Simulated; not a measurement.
# PaRh3: settings compared

The command:

```bash
dft run input.yaml --threads 1 --pin off --max-ram 2560MiB --backend cpu --events-out ev --progress --plain --runs-dir out
```

The input file (plane waves):

```yaml
crystal:
  lattice:
    - [4.040459, 0.0, 0.0]
    - [0.0, 4.040459, 0.0]
    - [0.0, 0.0, 4.040459]
  atoms:
    - { symbol: Rh, position: [0.0, 0.5, 0.5] }
    - { symbol: Rh, position: [0.5, 0.0, 0.5] }
    - { symbol: Rh, position: [0.5, 0.5, 0.0] }
    - { symbol: Pa, position: [0.0, 0.0, 0.0] }
  symmetry: { tolerance: 0.0003 }
kpoints:
  mp_grid: { grid: [5, 5, 5], shift: [0, 0, 0] }
magnetization:
  spin_polarized: false
scf:
  occupations: { method: fermi_dirac }
hamiltonian:
  pseudopotentials: { kind: paw }
  xc: r2scan
  hubbard:
    projectors: all-electron-ortho-atomic
    sites: [{ species: Pa, l: f, u_eff: 4.8 }]
basis:
  ecutwfc: 500
output:
  forces: true
  stress: true
  eigenvalues: true
```

Origin of the cell: a database entry, scaled a little.

The smearing width isn't typed, so it takes its default of 0.1 eV.

Output of this run (shortened):

```
Rh: projections on atomic orbitals take those of the free atom [Ar 3d10] 4s2 4p6 4d8 5s1, of charge +0.00 (hamiltonian.pseudopotentials.projection_atoms); the dataset's partial waves leave at […]
Pa: projections on atomic orbitals take those of the free atom [Xe 4f14 5d10] 5f2 6s2 6p6 6d1 7s2, of charge +0.00 (hamiltonian.pseudopotentials.projection_atoms); the dataset's partial waves […]
band count auto-derived: 42, from the close of a first SCF at 39 (N_el = 64.0; filled up to band 32; 39 by the electrons, moments and atoms)
Pseudopotentials: kind: paw
Pseudopotential: Rh, paw, valence charge 17, recommended cutoff 500 eV (meta_gga), Rh.paw
Pseudopotential: Pa, paw, valence charge 13, recommended cutoff 500 eV (meta_gga), Pa.paw
Functional definition: r2SCAN
  exchange = r2scan_x(k0 = k0, k1 = k1, a1 = a1)
  correlation = r2scan_c
Crystal: 4 atoms, lattice volume = 65.962 Å³
Basis set: ecut = 500 eV, 1743 PW (Γ), exchange–correlation on 120×120×120 points (64 copies of the dense FFT grid, shifted against one another)
[… 10 lines left out …]
Initial density: superposition of atomic densities (chi_scale 0.1, normalization cell, long waves kept (reshape's long-wave potential 0.00 eV rms))
Functional: x = r2scan, c = r2scan; τ floored in thin density (d = 2e-4 eV/Å³)
SCF iter   1: F=—  HF=-32907.604406 eV  Δρ=1.57e-1  dr2=2.10e1  dr2_τ=6.49e-1
SCF iter   2: F=—  HF=-32904.248692 eV  Δρ=6.12e-2  dr2=3.63e0  dr2_τ=8.00e-1
SCF iter   3: F=—  HF=-32904.156947 eV  Δρ=3.42e-2  dr2=7.21e-1  dr2_τ=2.68e-2  defer=7
SCF iter   4: F=—  HF=-32904.011571 eV  Δρ=1.43e-2  dr2=1.97e-1  dr2_τ=5.45e-3
SCF iter   5: F=—  HF=-32904.019757 eV  Δρ=2.29e-3  dr2=5.02e-3  dr2_τ=6.22e-4
SCF iter   6: F=—  HF=-32904.020986 eV  Δρ=1.54e-3  dr2=1.96e-3  dr2_τ=3.72e-5
SCF iter   7: F=—  HF=-32904.020878 eV  Δρ=4.66e-4  dr2=1.77e-4  dr2_τ=1.84e-6
SCF iter   8: F=—  HF=-32904.020879 eV  Δρ=1.07e-4  dr2=9.59e-6  dr2_τ=4.20e-7
SCF iter   9: F=—  HF=-32904.020887 eV  Δρ=3.24e-5  dr2=7.19e-7  dr2_τ=1.03e-8
SCF iter  10: F=-32904.020887 eV  HF=-32904.020887 eV  Δρ=7.76e-6  dr2=1.99e-8  dr2_τ=9.52e-10
SCF 2 converged in 2 iterations: F = -32904.020887 eV  dr2 = 7.85e-9
SCF converged after 12 iterations (10 of them on 39 bands)
Free energy (F): -32904.020887 eV
Harris-Foulkes:  -32904.020887 eV  (|F-HF|=2.09e-8)
Internal energy: -32903.915923 eV  (E = F + TS)
E sigma→0 (E₀):  -32903.968405 eV
Entropy (-TS):   -0.104965 eV (-26.241 meV/atom)
Fermi energy:    21.481075 eV
--- Per-component energies (eV) ---
  E_band       = -263.239142
  E_kinetic    = 1976.959425
  E_local      = -5587.997757  (includes V_loc(G=0)·N_el)
  E_nonlocal   = 1240.540537
  E_hartree    = 2046.353738
  E_xc         = -877.487827
  E_vxc        = -1147.651251  (∫ρ·V_xc dr)
  E_hubbard    = 2.624305  (on-site DFT+U / exact-exchange correction)
  E_vhub       = 2.361566  (the Hubbard potential's part of the band-sum identity)
  E_paw        = -23289.793114  (= ΣΔE_a)
  E_vpaw       = -915.214824  (= ΣTr[D̂ρ^β])
  E_aug_tail   = 0.001813  (compensation charges beyond the density's cutoff)
  E_vtau       = 75.053919  (kinetic-family band-sum trace: ∫τ·v_τ [+ j·A + Jᵃ·Aᵃ] dr)
  E_ewald      = -8414.204110
  E_core_change = -0.912933  (= ΣΔE_core)
  E_smearing   = -0.104965  (= −TS)
  Σ components = -32904.020887   (vs F -32904.020887, Δ=0.00e0)
--- Forces (eV/Å), atoms counted from 1 ---
  atom   1  Rh     0.000000     0.000000     0.000000
  atom   2  Rh     0.000000    -0.000000     0.000000
  atom   3  Rh     0.000000    -0.000000    -0.000000
  atom   4  Pa     0.000000     0.000000     0.000000
  max |Σ_I F_I| component: 0.0 eV/Å
--- Stress (GPa, compression-positive) ---
        2.376448       0.000000       0.000000
        0.000000       2.376448       0.000000
        0.000000       0.000000       2.376448
  P = ⅓ Tr σ = 2.3764 GPa (23.764 kbar)
Occupation matrices written to <dir>
```

The same input was run again with these changes:

1. `hamiltonian.hubbard` { projectors: all-electron-ortho-atomic, sites: [{ species: Pa, l: f, u_eff: 4.8 }] } → { sites: [{ species: Pa, l: f, u_eff: 2.0 }], double_counting: fll }
2. `basis.xc_grid` default → 1; `scf.occupations.width` default → 0.001; `scf.mixing.algorithm` default → msr1; `scf.mixing.beta` default → 0.2
3. `hamiltonian.pseudopotentials` { kind: paw } → { kind: nc, accuracy: standard }; `basis.ecutwfc` 500 → "250 eV"
4. `hamiltonian.hubbard` { projectors: all-electron-ortho-atomic, sites: [{ species: Pa, l: f, u_eff: 4.8 }] } → { sites: [{ species: Rh, l: d, u_eff: 8.0 }], double_counting: amf }; `scf.convergence.dr2_threshold` default → 1.0e-06; `basis.ecutwfc` 500 → "300 eV"

```tsv
run	end	SCF iterations	P (GPa)	max force component (eV/Å)	moment (μB)	ΔE(σ→0) (meV/atom)
base	converged	12	2.38	0.000	–	0
1	converged	14	-0.29	0.000	–	–
2	converged	13	2.49	0.000	–	1.43
3	converged	12	23.66	0.000	–	–
4	converged	14	0.64	0.000	–	–
```

Energies are compared only where functional, datasets, charge and starting cell are the same.

Not properties of the system: run 3 (too coarse or loose: `basis.ecutwfc` = "250 eV"), run 4 (too coarse or loose: `basis.ecutwfc` = "300 eV").

Caveats of the base run: no moments, though an odd count or open d shells may carry them; no spin-orbit coupling, though heavy elements are present; the k mesh is coarse if the cell is a metal.

Run 3: the cutoff lies below the datasets' advice; the norm-conserving files were made for PBE, not for this functional.
Run 4: the SCF threshold is loose for forces; the cutoff lies below the datasets' advice.

The base run took 6.3 s on 1 thread of Intel(R) Xeon(R) 6975P-C (Granite Rapids), with other jobs on the host, peak memory 0.59 GiB, from the program's own first density.
